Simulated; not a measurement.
Several inputs for ThB2O5

Cell: a COD entry, atoms as given.

Space group P2_1/m (No. 11); a = 4.2535, b = 6.8733, c = 6.3242 Å, β = 106.32°.

```
site  Wyckoff  site symmetry       x       y       z
  Th       2e              m  0.1618  0.2500  0.4129
  B3       2e              m  0.8200  0.2500  0.7765
  B5       2e              m  0.3990  0.2500  0.0065
  O7       2e              m  0.0704  0.2500  0.9922
  O9       2e              m  0.5992  0.2500  0.2151
 O11       4f              1  0.8394  0.0811  0.6420
 O15       2e              m  0.4918  0.2500  0.8120
```

One atom of each set is listed.

Reference run. The numbers come from a DFT calculation (PBE, plane waves and PAW, scalar-relativistic, 420 eV cutoff, Γ-centred 5×3×4 k-points, Fermi–Dirac smearing 0.02 eV).

It gives V_zz (10²¹ V/m²) Th -28.6 (η 0.92), O15 8.43 (η 0.37), B5 2.29 (η 0.28), among others. Each of these runs changes the input as listed (caps on SCF iterations aside):

A. kpoints.mp_grid.shift: not typed → [0.5, 0.5, 0.5]
B. hamiltonian.xc: pbe → revpbe

(1) How does each run end, and how far do the gradients move?

Results:

(1) 

```csv
run,Th V_zz (η),O15 V_zz (η),B5 V_zz (η),"largest change of a gradient tensor, all atoms",note
A,-28.6 (0.92),8.42 (0.37),2.29 (0.28),0.00,converged
B,-28.1 (0.93),8.52 (0.38),2.29 (0.28),0.47,converged
```

Run B moves them most, on Th (V_zz from -28.6 to -28.1); against its own size the tensor moves most on O9 among sites above 0.3 (by 0.17, V_zz from 4.88 to 5.00).

On the reference run: The largest force is 1.1 eV/Å, so the atoms aren't at the calculated equilibrium and relaxing them would move these values. Spin–orbit coupling is left out, which shifts gradients on Th by tens of per cent.

Time and hardware: 3 timed runs behind this (inputs of 16 atoms) needed 9 to 11 s of wall time each, on one thread of AMD EPYC 9R45 (Zen 5). Launch command: `dft run input.yaml --threads 1 --pin off --max-ram 3072MiB --backend cpu --events-out ev --progress --plain --runs-dir out`. The hosts were shared with other jobs. The program was a development build.
